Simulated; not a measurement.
Input:

Input:
```yaml
crystal:
  lattice:
    - [1.4911557845, 0.8609191936, 5.6682544201]
    - [-1.4911557845, 0.8609191936, 5.6682544201]
    - [0.0, -1.7218383872, 5.6682544201]
  atoms:
    - { symbol: Cu, position: [0.0, 0.0, 0.0], spin: 0.04 }
    - { symbol: Cr, position: [0.5, 0.5, 0.5], spin: 2.86 }
    - { symbol: O, position: [0.1079944965, 0.1079944965, 0.1079944965], spin: 0.03 }
    - { symbol: O, position: [0.8920055035, 0.8920055035, 0.8920055035], spin: 0.03 }
kpoints:
  mp_grid: { grid: [9, 9, 9] }
hamiltonian:
  xc: r2scan
  pseudopotentials: { kind: paw }
magnetization: { spin_polarized: true }
scf:
  occupations: { method: gaussian, width: 0.02 }
output:
  optics: { e_range: [0.0, 15.0], de: 0.05, sigma: 0.1, bands: { spectra_wanted_up_to: 12 eV } }
```

Output (shortened):

```
basis.fft_grid_basis auto: the FFT boxes are laid along the combinations [[1, 0, -1], [0, 1, -1], [0, 0, 1]] of the cell's own vectors, 2.982, 2.982 and 5.924 …
output.optics: the spectra are integrated over the Brillouin zone by k·p interpolation around the k-points, where levels, occupations, output.optics.sigma and …
Pseudopotential: Cu, paw, valence charge 19
Pseudopotential: Cr, paw, valence charge 14
Pseudopotential: O, paw, valence charge 6
Functional definition: r2SCAN
Crystal: 4 atoms, lattice volume = 43.660 Å³
Basis set: ecut = 500 eV, 1131 PW (Γ), FFT grids on a1−a3, a2−a3, a3, exchange–correlation on 96×96×180 points (64 copies of the dense FFT grid, shifted against one another)
Bands: 29, of which v1, the nominal top of the filled ones, is band 23 counted from 1 (22 counted from 0)
Symmetry: 12 space group operations
Space group: R-3m (ITA 166), of the structure as read, at distance tolerance 3.5e-5 Å
k-points: 85 of 729
Starting moments: Σ|m| = 2.96 μB on 4 of 4 sites
SCF iter   1: F=—  HF=-11148.702082 eV  |F-HF|=—  |Δ(HF+E_count)|=         —  Δρ=5.78e-2 (↑5.78e-2 ↓4.56e-2)  dr2=2.67e0  dr2_τ=2.05e-2  dr2_m=4.03e-1  M=3.000 μB ∫|m|=3.058 μB  β_m=1.00  ethr=3.10e-3  ⟨swp⟩=4.9  Hψ=16920  notcnv=0
Mixer restart at iter 1: flushing history
preconditioner: auto → none
SCF iter   2: F=—  HF=-11149.061089 eV  |F-HF|=—  |Δ(HF+E_count)|=   3.59e-1  Δρ=3.67e-2 (↑3.67e-2 ↓3.06e-2)  dr2=1.01e0  dr2_τ=1.46e-2  dr2_m=1.43e-2  M=3.000 μB ∫|m|=3.044 μB  β_m=1.00  ethr=3.10e-3  ⟨swp⟩=2.2  Hψ=10870  notcnv=0  defer=222  κ⁻¹=1.0e0(r=1)
SCF iter   3: F=—  HF=-11150.080920 eV  |F-HF|=—  |Δ(HF+E_count)|=    1.02e0  Δρ=1.63e-2 (↑1.63e-2 ↓1.37e-2)  dr2=1.68e-1  dr2_τ=4.50e-3  dr2_m=2.59e-3  M=3.000 μB ∫|m|=3.036 μB  β_m=1.00  ethr=2.24e-3  ⟨swp⟩=2.0  Hψ=8270  notcnv=0  defer=211  κ⁻¹=4.6e-2(r=2)
SCF iter   4: F=—  HF=-11151.435593 eV  |F-HF|=—  |Δ(HF+E_count)|=         —  Δρ=1.44e-2 (↑1.44e-2 ↓1.21e-2)  dr2=1.31e-1  dr2_τ=2.66e-3  dr2_m=1.66e-3  M=3.000 μB ∫|m|=3.029 μB  β_m=1.00  ethr=3.73e-4  ⟨swp⟩=2.0  Hψ=7303  notcnv=0  defer=213
Mixer restart at iter 4: flushing history
SCF iter   5: F=—  HF=-11152.892524 eV  |F-HF|=—  |Δ(HF+E_count)|=    1.46e0  Δρ=1.25e-2 (↑8.66e-3 ↓1.25e-2)  dr2=1.87e-1  dr2_τ=1.07e-3  dr2_m=4.77e-3  M=3.000 μB ∫|m|=3.042 μB  β_m=1.00  ethr=1.11e-4  ⟨swp⟩=3.0  Hψ=10554  notcnv=0  defer=213
SCF iter   6: F=—  HF=-11152.927612 eV  |F-HF|=—  |Δ(HF+E_count)|=   3.51e-2  Δρ=8.41e-3 (↑8.41e-3 ↓8.00e-3)  dr2=7.20e-2  dr2_τ=3.86e-4  dr2_m=1.89e-3  M=3.000 μB ∫|m|=3.051 μB  β_m=1.00  ethr=1.11e-4  ⟨swp⟩=2.8  Hψ=11325  notcnv=0  defer=220  κ⁻¹=1.0e0(r=1)
SCF iter   7: F=—  HF=-11152.924997 eV  |F-HF|=—  |Δ(HF+E_count)|=   2.62e-3  Δρ=2.79e-3 (↑2.64e-3 ↓2.79e-3)  dr2=8.03e-3  dr2_τ=1.44e-4  dr2_m=2.39e-4  M=3.000 μB ∫|m|=3.050 μB  β_m=1.00  ethr=1.11e-4  ⟨swp⟩=2.0  Hψ=7022  notcnv=0  defer=220  κ⁻¹=2.5e-2(r=2)
SCF iter   8: F=—  HF=-11152.939354 eV  |F-HF|=—  |Δ(HF+E_count)|=   1.44e-2  Δρ=1.65e-3 (↑1.65e-3 ↓1.58e-3)  dr2=2.43e-3  dr2_τ=5.80e-5  dr2_m=7.94e-6  M=3.000 μB ∫|m|=3.051 μB  β_m=1.00  ethr=1.79e-5  ⟨swp⟩=2.3  Hψ=8802  notcnv=0  defer=218  κ⁻¹=2.0e-3(r=3)
SCF iter  19: F=-11152.947218 eV  HF=-11152.947218 eV  |F-HF|=9.09e-12  |Δ(HF+E_count)|=  3.64e-12  Δρ=1.94e-8 (↑1.94e-8 ↓1.76e-8)  dr2=8.95e-14  dr2_τ=6.71e-15  dr2_m=7.35e-14  M=3.000 μB ∫|m|=3.050 μB  ethr=1.00e-12  ⟨swp⟩=2.0  Hψ=9425  notcnv=0
SCF 1 converged in 19 iterations: F = -11152.947218 eV  dr2 = 8.95e-14
NSCF: frozen V_eff on 85 k-points
Optics k sum: 0 of 85 k-points
Optics k sum: 5 of 85 k-points
Optics k sum: 9 of 85 k-points
Optics k sum: 13 of 85 k-points
Optics k sum: 17 of 85 k-points
Optics k sum: 22 of 85 k-points
Optics k sum: 26 of 85 k-points
Optics k sum: 30 of 85 k-points
Optics k sum: 34 of 85 k-points
Optics k sum: 39 of 85 k-points
Optics k sum: 43 of 85 k-points
Optics k sum: 47 of 85 k-points
Optics k sum: 51 of 85 k-points
Optics k sum: 56 of 85 k-points
Optics k sum: 60 of 85 k-points
Optics k sum: 64 of 85 k-points
Optics k sum: 68 of 85 k-points
Optics k sum: 73 of 85 k-points
Optics k sum: 77 of 85 k-points
Optics k sum: 81 of 85 k-points
Optics k sum: 85 of 85 k-points
Optics k sum: 0 of 85 k-points
Optics k sum: 5 of 85 k-points
Optics k sum: 9 of 85 k-points
Optics k sum: 13 of 85 k-points
Optics k sum: 17 of 85 k-points
Optics k sum: 22 of 85 k-points
Optics k sum: 26 of 85 k-points
Optics k sum: 30 of 85 k-points
Optics k sum: 34 of 85 k-points
Optics k sum: 39 of 85 k-points
Optics k sum: 43 of 85 k-points
Optics k sum: 47 of 85 k-points
Optics k sum: 51 of 85 k-points
Optics k sum: 56 of 85 k-points
Optics k sum: 60 of 85 k-points
Optics k sum: 64 of 85 k-points
Optics k sum: 68 of 85 k-points
Optics k sum: 73 of 85 k-points
Optics k sum: 77 of 85 k-points
Optics k sum: 81 of 85 k-points
Optics k sum: 85 of 85 k-points
output.optics treated this state as an insulator …
output.optics: what the bands over the 39 summed would add to eps1, eps2 and the energy-loss function is held between a lower and an upper bound (10 Lanczos …
Stability not checked (another_mixer)
SCF converged after 19 iterations
Magnetization: 3.0000 μB (24.0000 up, 21.0000 down)
Absolute magnetization: 3.0522 μB (∫|ρ↑−ρ↓|, with the PAW one-centre terms)
Spin contamination: 0.0172 ħ² per cell (⟨S²⟩ above its minimum at these occupations)
Per-site moments (μB) at R_I (Å): [(0.0010555597027521936, 0.7575235991390913), (2.450119426120195, 0.8208797074256252), (0.011350991008428407, 0.7575235991390913), (0.011350991008428367, 0.7575235991390926)]
Free energy (F): -11152.947218 eV
Harris-Foulkes:  -11152.947218 eV  (|F-HF|=9.09e-12)
Internal energy: -11152.947218 eV  (E = F + TS)
E sigma→0 (E₀):  -11152.947218 eV
Fermi energy:    12.297035 eV
--- Per-component energies (eV) ---
  E_band       = -722.601175
  E_kinetic    = 992.740595
  E_local      = -6920.241056  (includes V_loc(G=0)·N_el)
  E_nonlocal   = 577.297473
  E_hartree    = 2971.902631
  E_xc         = -365.641929
  E_vxc        = -531.257343  (∫ρ·V_xc dr)
  E_paw        = -3206.128232  (= ΣΔE_a)
  E_vpaw       = -819.202447  (= ΣTr[D̂ρ^β])
  E_aug_tail   = 0.002229  (compensation charges beyond the density's cutoff)
  E_vtau       = 34.254117  (kinetic-family band-sum trace: ∫τ·v_τ [+ j·A + Jᵃ·Aᵃ] dr)
  E_ewald      = -5202.241613
  E_core_change = -0.637317  (= ΣΔE_core)
  E_smearing   =  0.000000  (= −TS)
  E_closure    =  0.000000  (closes the sum)
  Σ components = -11152.947218   (vs F -11152.947218, Δ=0.00e0)
  [band-id]    e_kinetic+e_local+e_nonlocal+2·e_hartree+e_vxc+e_vpaw+e_augmentation_tail+e_vtau = -722.601169   (vs E_band -722.601175, Δ=6.12e-6)
--- Band table (eV; the first three rows and the last of 170) ---
  k-point 0 ↑: bands = ["-104.0924", "-64.3803", "-60.0818", "-59.8571", "-59.8571", "-34.5915", "-34.5101", "-34.5101", "-9.8057", "-8.3140", "3.1124", "5.5814", "5.5814", "7.4238", "7.7533", "8.5958", "8.5958", "9.4429", "9.4429", "9.5918", "9.5918", …
  k-point 1 ↑: bands = ["-104.0923", "-64.3780", "-60.0817", "-59.8584", "-59.8574", "-34.5876", "-34.5313", "-34.5147", "-9.6869", "-8.3296", "3.2904", "5.2843", "5.6767", "7.4318", "7.6989", "8.2320", "8.3832", "9.4722", "9.5439", "9.6227", "9.6333", …
  k-point 2 ↑: bands = ["-104.0921", "-64.3724", "-60.0813", "-59.8619", "-59.8584", "-34.5855", "-34.5769", "-34.5264", "-9.3734", "-8.3728", "3.7613", "4.8435", "5.9174", "6.3943", "7.6519", "7.8059", "8.6383", "9.4593", "9.6622", "9.7135", "9.7740", …
  k-point 84 ↓: bands = ["-104.0965", "-60.7122", "-60.0837", "-59.8627", "-59.8617", "-30.8509", "-30.8298", "-30.7994", "-9.4713", "-8.4543", "4.8850", "5.2220", "6.2835", "6.7730", "7.5567", "7.8526", "8.1175", "9.4826", "9.5875", "10.3726", "10.4513", …
```

Cost: very roughly 4 core-minutes on shared cores.

Symmetry was held in the r²SCAN relaxation. Magnetic state: ferromagnetic, chosen from 4 collinear starts compared on coarse meshes (ties went to the first, and starts can fall back to one state), not a proven ground state. Other orbital occupations within this spin state were not tried. No Hubbard U is applied.

Potentials: the later of the program's two PAW sets.

The program is a plane-wave DFT code.
